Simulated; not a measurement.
## Computed properties of Zr

Zr:
Space group P6/mmm (No. 191); a = b = 5.0427 Å, c = 3.1489 Å, α = β = 90.00°, γ = 120.00°

| atom | site | symmetry | x | y | z |
|---|---|---|---|---|---|
| Zr | 1a | 6/mmm | 0.0000 | 0.0000 | 0.0000 |
| Zr | 2d | -6m2 | 0.3333 | 0.6667 | 0.5000 |

Space group P6/mmm (No. 191); conventional cell a = b = 5.0427 Å, c = 3.1489 Å, α = β = 90.00°, γ = 120.00°.

Method: the unnamed program at the PBE level (PAW). Geometry: relaxed at this level of theory. Other levels are named where they apply.

Cell and energy:

```
Quantity              Value
---------------  ----------
Volume per atom    23.12 Å³
Density          6.55 g/cm³
```

Electronic structure:

```
Property                                                                    Result
------------------------------------  --------------------------------------------
Electronic character                                             metallic (no gap)
Density of states at the Fermi level  0.90 states/eV per atom (mean over ±0.08 eV)
Gap with spin–orbit coupling                                       none (metallic)
```

Mechanics:

```
Property                               Value
----------------------------------  --------
Bulk modulus (Birch–Murnaghan fit)  95.3 GPa
Pressure derivative B′                   3.5
```

This is a known high-pressure phase of the composition, computed here at zero pressure and temperature. The PBE relaxation kept the symmetry of its start; its stability against distortions is not shown here. The run is not spin-polarised. Axis ratios of metals converge slowly with the k-mesh, so a and c are less sure than the volume. Spin–orbit coupling is left out wherever it is not named.

Potentials: the earlier of the program's two PAW sets.
